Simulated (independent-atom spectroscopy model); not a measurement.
# La₃MnBi₅: electron backscattering and penetration

Material: La₃MnBi₅, density 9.25 g/cm³ (from a DFT-relaxed cell). Monte Carlo simulation with 6000 electron tracks, free-atom Dirac elastic cross sections and the Joy-Luo stopping power; no straggling, secondaries or channelling.

Beam tilt 60° from the normal.

```csv
beam (keV),backscatter coefficient,mean exit energy / beam energy,depth holding 99 % of tracks (nm),median deposition depth (nm),radius holding 90 % of exits (nm)
3,0.59,0.77,62,14,35
5,0.60,0.79,120,29,69
25,0.63,0.83,1400,370,750
```

Run: 0.93 s of CPU time on 1 thread of Intel(R) Xeon(R) Processor @ 2.60GHz (shared host), peak memory 0.87 GiB.
